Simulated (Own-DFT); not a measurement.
# Bulk modulus against bond length in tetrahedral crystals

No measurement is shown. These are fixed-geometry runs of a retired plane-wave code named Own-DFT, which no person has reviewed; spin and spin-orbit coupling are neglected.

Keep in mind (not all hold for every row): forces on such cells moved up to 12 meV/angstrom on a denser k mesh; k mesh not checked against a denser one; forces on such cells passed a denser k mesh, each cell not checked; stress not checked against mesh or cutoff.

All runs are PBE with PseudoDojo norm-conserving files; cutoff and k mesh are each material's own. Every cell starts from measured lattice constants and was given uniform random strains and small random moves of its atoms. Each triple is the change of volume in per cent, the rms move u in Å and the pressure in GPa.

- 4H SiC (C36Si36), 10.36 Å³/atom unstrained: (-2.84, 0.050, 12.33); (0.08, 0.047, 4.47); (0.43, 0.052, 4.69); (1.52, 0.050, 1.87); (2.01, 0.049, 0.61); (2.88, 0.051, -1.35); (3.66, 0.051, -2.55)
- wurtzite AlN (Al36N36), 10.45 Å³/atom unstrained: (-2.31, 0.052, 11.01); (-1.71, 0.044, 8.86); (-1.22, 0.050, 8.26); (-0.18, 0.049, 5.95); (1.30, 0.046, 2.74); (1.62, 0.055, 2.82); (1.83, 0.051, 1.62)
- wurtzite GaN (Ga48N48), 11.42 Å³/atom unstrained: (-2.53, 0.050, 12.78); (-1.27, 0.052, 10.08); (0.25, 0.051, 6.66); (0.70, 0.050, 6.05); (0.72, 0.053, 5.96); (2.02, 0.051, 3.50); (2.65, 0.046, 2.06)
- diamond silicon (Si64), 20.02 Å³/atom unstrained: withheld
- zincblende GaP (Ga32P32), 20.24 Å³/atom unstrained: (-4.00, 0.053, 7.50); (-2.68, 0.047, 6.19); (-2.00, 0.048, 5.10); (-0.10, 0.046, 3.61); (0.02, 0.054, 3.67); (0.31, 0.051, 3.12); (1.61, 0.050, 2.01)
- zincblende InP (In32P32), 25.27 Å³/atom unstrained: (-1.47, 0.049, 4.81); (0.49, 0.055, 3.47); (0.57, 0.047, 3.25); (0.63, 0.050, 3.16); (1.74, 0.048, 2.42); (2.12, 0.051, 2.12); (3.89, 0.050, 1.03)

## Fit

Fit a line to each set against the fractional change of volume; B is minus its slope, and u is nearly the same within a set. To take it to zero pressure, assume that B rises by 4 GPa for each GPa: B0 = B - 4 x (mean pressure). The bond length of an ideal tetrahedral crystal with the unstrained volume v is d = (√3/4)(8 v)^(1/3). Cohen's empirical rule reads B0 = (1971 - 220 L) d^(-3.5) GPa, with L = 0 for group IV crystals and SiC and 1 for III-V compounds.

| material | L | d (Å) | B (GPa) | mean P (GPa) | B0 (GPa) | rule (GPa) |
|---|---|---|---|---|---|---|
| 4H SiC (C36Si36) | 0 | 1.888 | 231 ± 9 | 2.9 | 219 ± 9 | 213 |
| wurtzite AlN (Al36N36) | 1 | 1.893 | 211 ± 10 | 5.9 | 188 ± 10 | 188 |
| wurtzite GaN (Ga48N48) | 1 | 1.950 | 205 ± 4 | 6.7 | 178 ± 4 | 169 |
| diamond silicon (Si64) | 0 | 2.352 | ? | ? | ? | 99 |
| zincblende GaP (Ga32P32) | 1 | 2.360 | 97 ± 4 | 4.5 | 79 ± 4 | 87 |
| zincblende InP (In32P32) | 1 | 2.541 | 71 ± 2 | 2.9 | 60 ± 2 | 67 |

A line through ln[B0/(1971 - 220 L)] against ln d has a slope of -4.0 ± 0.1 and a scatter of 3 %. Against the rule, B0 stands at 103 % for 4H SiC, 100 % for wurtzite AlN, 105 % for wurtzite GaN, 91 % for zincblende GaP, 89 % for zincblende InP. PBE tends to make silicon and heavier crystals too soft, and the rule itself is only a guide.

## Test on the hidden row

The question: what B0 does the fitted trend give for diamond silicon (Si64)?

The straight line predicts 91 GPa. Its own runs give B = 94 ± 4 GPa at a mean pressure of 3.2 GPa, so B0 = 81 GPa. It lies off the trend of the others.
